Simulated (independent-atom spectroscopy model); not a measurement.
# X-ray reflectivity of NbN / SiC

Simulated: specular X-ray reflectivity by Parratt recursion with Névot-Croce roughness and Henke factors; no beam divergence or background; θ is the grazing angle of incidence, not 2θ. Photon energy 6930.3 eV; layers from the top.

```tsv
layer	density (g/cm³)	thickness (nm)	roughness of its top (nm)
NbN	8.2	4.63	0.88
SiC	3.21	substrate	0.75
```

(θ (°), log₁₀ R): (0.100, -0.01), (0.150, -0.02), (0.200, -0.03), (0.250, -0.05), (0.300, -0.09), (0.350, -0.34), (0.400, -0.50), (0.450, -0.66), (0.500, -0.81), (0.550, -0.97), (0.600, -1.14), (0.650, -1.31), (0.700, -1.49), (0.750, -1.68), (0.800, -1.88), (0.850, -2.10), (0.900, -2.34), (0.950, -2.60), (1.000, -2.89), (1.050, -3.23), (1.100, -3.63), (1.150, -4.11), (1.200, -4.54), (1.250, -4.48), (1.300, -4.26), (1.350, -4.10), (1.400, -4.02), (1.450, -4.00), (1.500, -4.01), (1.550, -4.05), (1.600, -4.11), (1.650, -4.20), (1.700, -4.31), (1.750, -4.44), (1.800, -4.58), (1.850, -4.75), (1.900, -4.94), (1.950, -5.15), (2.000, -5.39), (2.050, -5.67), (2.100, -6.00), (2.150, -6.41), (2.200, -6.95), (2.250, -7.59), (2.300, -7.49), (2.350, -7.14), (2.400, -6.95), (2.450, -6.86), (2.500, -6.83), (2.550, -6.84), (2.600, -6.89), (2.650, -6.96), (2.700, -7.06), (2.750, -7.17), (2.800, -7.31), (2.850, -7.46), (2.900, -7.63), (2.950, -7.81), (3.000, -8.01), (3.050, -8.23)

The reflectivity stays below one half from 0.35° on. Away from its ends the grid shows 2 minima deeper than 0.02 in log₁₀ R, and log₁₀ R is -8.2 at 3.05°.
